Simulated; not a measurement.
Polymorphs of MgO, each relaxed with HSE06 (plane waves, PAW):

A: wurtzite (P6_3mc)
a = b = 3.286 Å, c = 5.044 Å, α = β = 90.00°, γ = 120.00°

```tsv
atom	site	symmetry	x	y	z
Mg	2b	3m.	0.3333	0.6667	0.0054
O	2b	3m.	0.3333	0.6667	0.3992
```

B: rock salt (Fm-3m)
a = b = c = 4.2021 Å, α = β = γ = 90.00°

```csv
atom,site,symmetry,x,y,z
Mg,4a,m-3m,0.0000,0.0000,0.0000
O,4b,m-3m,0.5000,0.5000,0.5000
```

C: P6_3/mmc
a = b = 3.485 Å, c = 4.184 Å, α = β = 90.00°, γ = 120.00°

| atom | site | symmetry | x | y | z |
|---|---|---|---|---|---|
| Mg | 2c | -6m2 | 0.3333 | 0.6667 | 0.2500 |
| O | 2d | -6m2 | 0.6667 | 0.3333 | 0.2500 |

Rank these by energy per atom at 0 K (lowest first), as HSE06 gives it.

B (+0 meV/atom), C (+50 meV/atom), A (+94 meV/atom)

Give each one's gap.

A 5.17 eV; B 6.56 eV; C 5.05 eV.

Not the usual ambient phase: A; C. All cells were relaxed under the symmetry of their starts (and spin orders); stability against distortions was not tested throughout.

Potentials: the earlier of the program's two PAW sets. The files were generated under PBE; for other functionals the program regenerates the frozen cores, and for LDA and PBEsol the local potential too.
